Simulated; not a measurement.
Polymorphs of C, each relaxed with DFT-PBEsol with PAW potentials:

A: diamond (Fd-3m)
a = 3.5538 Å, b = 3.5538 Å, c = 3.5538 Å, α = 90.00°, β = 90.00°, γ = 90.00°

```
atom  site  symmetry       x       y       z
----  ----  --------  ------  ------  ------
C       8a      -43m  0.0000  0.0000  0.0000
```

B: graphite (P6_3/mmc)
a = 2.459 Å, b = 2.459 Å, c = 7.316 Å, α = 90.00°, β = 90.00°, γ = 120.00°

```csv
atom,site,symmetry,x,y,z
C,2b,-6m2,0.0000,0.0000,0.2500
C,2c,-6m2,0.3333,0.6667,0.2500
```

Rank these by energy per atom at 0 K (lowest first), as PBEsol gives it.

B (+0 meV/atom), A (+23 meV/atom)

Give each one's gap.

A 4.03 eV; B no gap.

Weakly bound layers, chains or molecules computed without a dispersion correction, so cells and soft constants are ill determined: B. All cells were relaxed under the symmetry of their starts (and spin orders); stability against distortions was not tested throughout.

Energies hold the estimated change up to a 700 eV cutoff; steps of a few meV lie near the error of the meshes.

Potentials: the later of the program's two PAW sets.
